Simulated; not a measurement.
An unnamed-code run. Input:

Unnamed-code input:
```yaml
crystal:
  lattice:
    - [1.60292, -4.87399, 0.0]
    - [1.60292, 4.87399, 0.0]
    - [0.0, 0.0, 4.02299]
  atoms:
    - { symbol: W, position: [0.639, 0.361, 0.25] }
    - { symbol: Mo, position: [0.918, 0.082, 0.25] }
    - { symbol: W, position: [0.361, 0.639, 0.75] }
    - { symbol: Mo, position: [0.082, 0.918, 0.75] }
kpoints:
  mp_grid: { grid: [11, 11, 8] }
basis: { xc_grid: 2 }
hamiltonian:
  xc: pbe
  pseudopotentials: { kind: paw }
scf:
  occupations: { method: gaussian, width: 0.1 }
relax:
  f_tol: 0.02
  max_steps: 150
  cell: {}
output: { eigenvalues: true }
```

Output (shortened):

```
Relaxation: its limit of steps is 150 (relax.max_steps)
Pseudopotentials: kind: paw
Pseudopotential: W, paw, valence charge 14
Pseudopotential: Mo, paw, valence charge 14
Functional definition: PBE
Crystal: 4 atoms, lattice volume = 62.860 Å³
Basis set: ecut = 420 eV, 1257 PW (Γ), exchange–correlation on 72×72×54 points (8 copies of the dense FFT grid, shifted against one another)
Bands: 34, of which v1, the nominal top of the filled ones, is band 28 counted from 1 (27 counted from 0)
Symmetry: 8 space group operations
Space group: Cmcm (ITA 63), of the structure as read, at distance tolerance 4.0e-5 Å
k-points: 180 of 968
Initial wavefunctions: pseudopotential atomic-orbital guess
Eigensolver: davidson
Functional: x = pbe(κ = 0.804, μ = 0.2195149727645171), c = pbe(β = 0.06672455060314922)
all-band conjugate gradients solve this SCF's bands
SCF 1 converged in 6 iterations: F = -30678.147306 eV  dr2 = 1.35e-8
relax step   1: F+E_penalty+E_count = -30678.14730551 eV  Δ(F+E_penalty+E_count) = +0.000e0 eV  max|allowed force component| = 2.848e0 eV/Å  Δτ_max = 0.0000 Å  P = +22.636 GPa  Ω = 62.860 Å³  (6 SCF iters, dr2 threshold 1.00e-7 eV, accepted)
density extrapolation: transplant  |δρ|_rms = 5.615e-2 e/Å³  SAD shift = 2.172e-1 e/Å³
Crystal: 4 atoms, lattice volume = 67.984 Å³
Basis set: ecut = 420 eV, 1343 PW (Γ), exchange–correlation on 72×72×54 points (8 copies of the dense FFT grid, shifted against one another)
Initial density: handed on by an earlier stage of this run
Initial wavefunctions: those handed on with the density
SCF 2 converged in 6 iterations: F = -30678.978063 eV  dr2 = 1.03e-7
relax step   2: F+E_penalty+E_count = -30678.97806335 eV  Δ(F+E_penalty+E_count) = -8.308e-1 eV  max|allowed force component| = 2.207e-1 eV/Å  Δτ_max = 0.0927 Å  P = -3.767 GPa  Ω = 67.984 Å³  energy of the carried Pulay correction = -1.916e-3 eV  (6 SCF …
density extrapolation: transplant  |δρ|_rms = 5.548e-2 e/Å³  SAD shift = 7.817e-2 e/Å³
Crystal: 4 atoms, lattice volume = 66.143 Å³
Basis set: ecut = 420 eV, 1291 PW (Γ), exchange–correlation on 72×72×54 points (8 copies of the dense FFT grid, shifted against one another)
SCF 3 converged in 6 iterations: F = -30679.161288 eV  dr2 = 2.23e-9
relax step   3: F+E_penalty+E_count = -30679.16128795 eV  Δ(F+E_penalty+E_count) = -1.832e-1 eV  max|allowed force component| = 3.349e-1 eV/Å  Δτ_max = 0.0275 Å  P = +0.958 GPa  Ω = 66.143 Å³  energy of the carried Pulay correction = -1.245e-3 eV  (6 SCF …
density extrapolation: transplant  |δρ|_rms = 5.501e-2 e/Å³  SAD shift = 1.442e-1 e/Å³
Crystal: 4 atoms, lattice volume = 65.109 Å³
Basis set: ecut = 420 eV, 1283 PW (Γ), exchange–correlation on 72×72×54 points (8 copies of the dense FFT grid, shifted against one another)
the search or the solves at the SCF's close seem to have found levels that the self-consistency loop had missed (the run counts 1) …
SCF 4 converged in 6 iterations: F = -30679.273338 eV  dr2 = 9.78e-9
relax step   4: F+E_penalty+E_count = -30679.27333831 eV  Δ(F+E_penalty+E_count) = -1.121e-1 eV  max|allowed force component| = 7.438e-1 eV/Å  Δτ_max = 0.0752 Å  P = +3.098 GPa  Ω = 65.109 Å³  energy of the carried Pulay correction = -8.595e-4 eV  (6 SCF …
density extrapolation: transplant  |δρ|_rms = 5.372e-2 e/Å³  SAD shift = 2.800e-1 e/Å³
Crystal: 4 atoms, lattice volume = 64.201 Å³
Basis set: ecut = 420 eV, 1263 PW (Γ), exchange–correlation on 72×72×54 points (8 copies of the dense FFT grid, shifted against one another)
SCF 5 converged in 6 iterations: F = -30679.609052 eV  dr2 = 4.17e-8
relax step   5: F+E_penalty+E_count = -30679.60905227 eV  Δ(F+E_penalty+E_count) = -3.357e-1 eV  max|allowed force component| = 9.918e-1 eV/Å  Δτ_max = 0.1486 Å  P = +5.089 GPa  Ω = 64.201 Å³  energy of the carried Pulay correction = -5.163e-4 eV  (6 SCF …
density extrapolation: transplant  |δρ|_rms = 5.369e-2 e/Å³  SAD shift = 2.487e-1 e/Å³
Crystal: 4 atoms, lattice volume = 62.937 Å³
Basis set: ecut = 420 eV, 1211 PW (Γ), exchange–correlation on 72×72×54 points (8 copies of the dense FFT grid, shifted against one another)
the search or the solves at the SCF's close seem to have found levels that the self-consistency loop had missed (the run counts 1) …
SCF 6 converged in 6 iterations: F = -30679.734762 eV  dr2 = 1.33e-8
relax step   6: F+E_penalty+E_count = -30679.73476244 eV  Δ(F+E_penalty+E_count) = -1.257e-1 eV  max|allowed force component| = 1.719e0 eV/Å  Δτ_max = 0.1233 Å  P = +12.258 GPa  Ω = 62.937 Å³  energy of the carried Pulay correction = -2.989e-5 eV  (6 SCF …
density extrapolation: transplant  |δρ|_rms = 5.739e-2 e/Å³  SAD shift = 2.870e-1 e/Å³
Crystal: 4 atoms, lattice volume = 66.859 Å³
Basis set: ecut = 420 eV, 1303 PW (Γ), exchange–correlation on 72×72×54 points (8 copies of the dense FFT grid, shifted against one another)
SCF 7 converged in 6 iterations: F = -30679.631545 eV  dr2 = 8.81e-8
relax step   7: F+E_penalty+E_count = -30679.63154504 eV  Δ(F+E_penalty+E_count) = +1.032e-1 eV  max|allowed force component| = 8.061e-1 eV/Å  Δτ_max = 0.1374 Å  P = -5.964 GPa  Ω = 66.859 Å³  energy of the carried Pulay correction = -1.508e-3 eV  (6 SCF …
density extrapolation: transplant  |δρ|_rms = 5.418e-2 e/Å³  SAD shift = 3.300e-1 e/Å³
Crystal: 4 atoms, lattice volume = 64.240 Å³
Basis set: ecut = 420 eV, 1235 PW (Γ), exchange–correlation on 72×72×54 points (8 copies of the dense FFT grid, shifted against one another)
the search or the solves at the SCF's close seem to have found levels that the self-consistency loop had missed (the run counts 1) …
SCF 8 converged in 9 iterations: F = -30679.898044 eV  dr2 = 9.15e-13
relax step   8: F+E_penalty+E_count = -30679.89804421 eV  Δ(F+E_penalty+E_count) = -1.633e-1 eV  max|allowed force component| = 2.830e-1 eV/Å  Δτ_max = 0.0943 Å  P = +3.550 GPa  Ω = 64.240 Å³  energy of the carried Pulay correction = -5.310e-4 eV  (9 SCF iters, accepted)
density extrapolation: transplant  |δρ|_rms = 5.587e-2 e/Å³  SAD shift = 1.306e-1 e/Å³
Crystal: 4 atoms, lattice volume = 64.830 Å³
SCF 9 converged in 6 iterations: F = -30680.015656 eV  dr2 = 2.55e-9
relax step   9: F+E_penalty+E_count = -30680.01565609 eV  Δ(F+E_penalty+E_count) = -1.176e-1 eV  max|allowed force component| = 1.246e-1 eV/Å  Δτ_max = 0.0541 Å  P = +0.815 GPa  Ω = 64.830 Å³  energy of the carried Pulay correction = -7.548e-4 eV  (6 SCF …
density extrapolation: transplant  |δρ|_rms = 5.605e-2 e/Å³  SAD shift = 2.250e-1 e/Å³
Crystal: 4 atoms, lattice volume = 63.079 Å³
Basis set: ecut = 420 eV, 1227 PW (Γ), exchange–correlation on 72×72×54 points (8 copies of the dense FFT grid, shifted against one another)
SCF 10 converged in 6 iterations: F = -30679.695340 eV  dr2 = 7.03e-9
relax step  10: F+E_penalty+E_count = -30679.69533985 eV  Δ(F+E_penalty+E_count) = +3.203e-1 eV  max|allowed force component| = 6.408e-1 eV/Å  Δτ_max = 0.0906 Å  P = +11.722 GPa  Ω = 63.079 Å³  energy of the carried Pulay correction = -8.497e-5 eV  (6 SCF …
density extrapolation: transplant  |δρ|_rms = 5.647e-2 e/Å³  SAD shift = 2.002e-1 e/Å³
Crystal: 4 atoms, lattice volume = 65.162 Å³
Basis set: ecut = 420 eV, 1247 PW (Γ), exchange–correlation on 72×72×54 points (8 copies of the dense FFT grid, shifted against one another)
the search or the solves at the SCF's close seem to have found levels that the self-consistency loop had missed (the run counts 1) …
SCF 11 converged in 8 iterations: F = -30680.027403 eV  dr2 = 5.97e-12
relax step  11: F+E_penalty+E_count = -30680.02740270 eV  Δ(F+E_penalty+E_count) = -1.175e-2 eV  max|allowed force component| = 1.330e-1 eV/Å  Δτ_max = 0.0132 Å  P = -0.514 GPa  Ω = 65.162 Å³  energy of the carried Pulay correction = -8.794e-4 eV  (8 SCF iters, accepted)
density extrapolation: transplant  |δρ|_rms = 5.569e-2 e/Å³  SAD shift = 2.363e-2 e/Å³
Crystal: 4 atoms, lattice volume = 64.926 Å³
SCF 12 converged in 6 iterations: F = -30680.029168 eV  dr2 = 6.60e-10
relax step  12: F+E_penalty+E_count = -30680.02916833 eV  Δ(F+E_penalty+E_count) = -1.766e-3 eV  max|allowed force component| = 2.461e-2 eV/Å  Δτ_max = 0.0120 Å  P = +0.329 GPa  Ω = 64.926 Å³  energy of the carried Pulay correction = -7.907e-4 eV  (6 SCF …
density extrapolation: transplant  |δρ|_rms = 5.565e-2 e/Å³  SAD shift = 4.120e-3 e/Å³
Crystal: 4 atoms, lattice volume = 65.022 Å³
SCF 13 converged in 6 iterations: F = -30680.029296 eV  dr2 = 3.41e-11
relax step  13: F+E_penalty+E_count = -30680.02929551 eV  Δ(F+E_penalty+E_count) = -1.272e-4 eV  max|allowed force component| = 2.757e-3 eV/Å  Δτ_max = 0.0019 Å  P = -0.037 GPa  Ω = 65.022 Å³  energy of the carried Pulay correction = -8.269e-4 eV  (6 SCF …
density extrapolation: transplant  |δρ|_rms = 5.565e-2 e/Å³  SAD shift = 6.717e-4 e/Å³
Crystal: 4 atoms, lattice volume = 65.013 Å³
SCF 14 converged in 6 iterations: F = -30680.029303 eV  dr2 = 3.33e-13
relax step  14: F+E_penalty+E_count = -30680.02930272 eV  Δ(F+E_penalty+E_count) = -7.205e-6 eV  max|allowed force component| = 1.971e-4 eV/Å  Δτ_max = 0.0003 Å  P = -0.001 GPa  Ω = 65.013 Å³  energy of the carried Pulay correction = -8.235e-4 eV  (6 SCF …
Crystal: 4 atoms, lattice volume = 65.013 Å³
Basis set: ecut = 420 eV, 1247 PW (Γ), exchange–correlation on 80×80×64 points (8 copies of the dense FFT grid, shifted against one another)
Initial wavefunctions: pseudopotential atomic-orbital guess (no wavefunctions were taken with the density)
SCF 15 converged in 6 iterations: F = -30680.042653 eV  dr2 = 1.73e-12
relax step  15: F+E_penalty+E_count = -30680.04265311 eV  Δ(F+E_penalty+E_count) = -1.335e-2 eV  max|allowed force component| = 1.276e-3 eV/Å  Δτ_max = 0.0000 Å  P = +0.384 GPa  Ω = 65.013 Å³  stress off target by 8.98e-1 GPa  SCF on the basis re-selected at …
density extrapolation: transplant  |δρ|_rms = 5.578e-2 e/Å³  SAD shift = 4.689e-3 e/Å³
Crystal: 4 atoms, lattice volume = 65.125 Å³
Basis set: ecut = 420 eV, 1259 PW (Γ), exchange–correlation on 80×80×64 points (8 copies of the dense FFT grid, shifted against one another)
SCF 16 converged in 6 iterations: F = -30680.043134 eV  dr2 = 2.51e-11
relax step  16: F+E_penalty+E_count = -30680.04313444 eV  Δ(F+E_penalty+E_count) = -4.813e-4 eV  max|allowed force component| = 1.016e-2 eV/Å  Δτ_max = 0.0016 Å  P = -0.012 GPa  Ω = 65.125 Å³  energy of the carried Pulay correction = -3.837e-5 eV  (6 SCF …
density extrapolation: transplant  |δρ|_rms = 5.580e-2 e/Å³  SAD shift = 1.650e-3 e/Å³
Crystal: 4 atoms, lattice volume = 65.126 Å³
SCF 17 converged in 6 iterations: F = -30680.043169 eV  dr2 = 2.42e-11
relax step  17: F+E_penalty+E_count = -30680.04316941 eV  Δ(F+E_penalty+E_count) = -3.497e-5 eV  max|allowed force component| = 9.346e-4 eV/Å  Δτ_max = 0.0006 Å  P = +0.005 GPa  Ω = 65.126 Å³  energy of the carried Pulay correction = -3.839e-5 eV  (6 SCF …
Crystal: 4 atoms, lattice volume = 65.126 Å³
SCF 18 converged in 7 iterations: F = -30680.043207 eV  dr2 = 2.31e-16
relax step  18: F+E_penalty+E_count = -30680.04320735 eV  Δ(F+E_penalty+E_count) = -3.794e-5 eV  max|allowed force component| = 9.432e-4 eV/Å  Δτ_max = 0.0000 Å  P = +0.005 GPa  Ω = 65.126 Å³  stress off target by 2.60e-2 GPa  SCF on the basis re-selected at …
SCF converged after 7 iterations
Stability not checked: this state was not tested for a lower state beside it, because too few of the mixer's solves of this state at the end of the SCF gave a …
Free energy (F): -30680.043207 eV
Harris-Foulkes:  -30680.043207 eV  (|F-HF|=0.00e0)
Internal energy: -30680.025604 eV  (E = F + TS)
E sigma→0 (E₀):  -30680.034406 eV
Entropy (-TS):   -0.017604 eV (-4.401 meV/atom)
Fermi energy:    20.886830 eV
--- Per-component energies (eV) ---
  E_band       = -313.230467
  E_kinetic    = 1780.516385
  E_local      = -2896.526857  (includes V_loc(G=0)·N_el)
  E_nonlocal   = 288.507039
  E_hartree    = 993.253643
  E_xc         = -899.575597
  E_vxc        = -933.961491  (∫ρ·V_xc dr)
  E_paw        = -23527.854574  (= ΣΔE_a)
  E_vpaw       = -538.272797  (= ΣTr[D̂ρ^β])
  E_aug_tail   = -0.000032  (compensation charges beyond the density's cutoff)
  E_ewald      = -6418.345611
  E_smearing   = -0.017604  (= −TS)
  E_closure    = 0.000000  (closes the sum)
  Σ components = -30680.043207   (vs F -30680.043207, Δ=0.00e0)
--- Forces (eV/Å), atoms counted from 1 ---
  atom   1  W      0.00000000    -0.00050148     0.00000000
  atom   2  Mo     0.00000000    -0.00094322     0.00000000
  atom   3  W      0.00000000     0.00050148     0.00000000
  atom   4  Mo     0.00000000     0.00094322     0.00000000
  max |Σ_I F_I| component: 2.17e-19 eV/Å
--- Stress (GPa, compression-positive) ---
        0.026041       0.000000       0.000000
        0.000000      -0.011774       0.000000
        0.000000       0.000000       0.000972
  P = ⅓ Tr σ = 0.0051 GPa (0.051 kbar)
  The stress holds the Pulay correction. Without it, at fixed plane waves, as pw.x and ABINIT print it: P = -0.0521 GPa
  The stress includes an estimate of the error left by incomplete SCF convergence (largest component  0.0000 GPa; it does not cover the PAW one-centre terms).
--- Band table (eV; the first three rows and the last of 180) ---
  k-point 0: bands = ["-52.9857", "-52.9604", "-40.0537", "-39.9568", "-17.4350", "-17.3295", "-17.2479", "-17.1125", "-16.5680", "-16.5102", "-14.3316", "-14.1256", "-13.9356", "-13.7672", "-13.4184", "-13.3476", "12.6347", "15.2450", "16.6255", "16.8975", …
  k-point 1: bands = ["-52.9847", "-52.9614", "-40.0501", "-39.9606", "-17.4313", "-17.3417", "-17.2416", "-17.1083", "-16.5657", "-16.5123", "-14.3278", "-14.1302", "-13.9262", "-13.7787", "-13.4159", "-13.3506", "12.7893", "15.2093", "16.5089", "16.5765", …
  k-point 2: bands = ["-52.9820", "-52.9641", "-40.0398", "-39.9712", "-17.4246", "-17.3686", "-17.2198", "-17.1045", "-16.5591", "-16.5183", "-14.3132", "-14.1486", "-13.9030", "-13.8049", "-13.4088", "-13.3587", "13.2251", "15.0615", "16.1866", "16.3127", …
  k-point 179: bands = ["-52.9730", "-52.9730", "-40.0062", "-40.0062", "-17.3711", "-17.3711", "-17.1317", "-17.1317", "-16.5389", "-16.5389", "-14.3035", "-14.3035", "-13.8614", "-13.8614", "-13.3834", "-13.3834", "15.0234", "15.0234", "16.3922", "16.3922", …
  band table: 34 of 34 bands, residual norms ≤ 1.0e-3 eV
--- Relaxed structure (16 steps of the walk, 14 accepted, 2 SCFs on fresh bases) ---
  F+E_penalty+E_count = -30680.04320735 eV   max|allowed force component| = 9.432e-4 eV/Å   (the final SCF, on the basis selected at the relaxed cell)
to start a new deck from the relaxed geometry:
  cell:  # Å, volume = 65.1257 Å³
    - [1.3020418336658832, -5.3306781657615225, 0.0]
    - [1.3020418336658832, 5.3306781657615225, 0.0]
    - [0.0, 0.0, 4.691536337585454]
  atoms:
    - { symbol: W, position: [0.6786274339989329, 0.3213725660010671, 0.25] }
    - { symbol: Mo, position: [0.9310321078502015, 0.06896789214979876, 0.25] }
    - { symbol: W, position: [0.3213725660010671, 0.6786274339989329, 0.7500000000000001] }
    - { symbol: Mo, position: [0.06896789214979876, 0.9310321078502015, 0.7500000000000001] }
```

Cost: around 2.3 core-minutes (rough) on shared cores.

The start of the workflow was typed in or built on a structure type; neither database checked (COD, Materials Project) lists it. Whether it is the stable phase at ambient conditions was not checked. The PBE relaxation kept the symmetry of its start; whether a distortion lowers the energy is not shown. The run is not spin-polarised. Its formation energy is positive at this level, so the cell may be metastable or incomplete. Scalar-relativistic: spin–orbit coupling is off unless named, which matters more the heavier the elements.

Potentials: the later of the program's two PAW sets.

The unnamed code is a plane-wave DFT program.
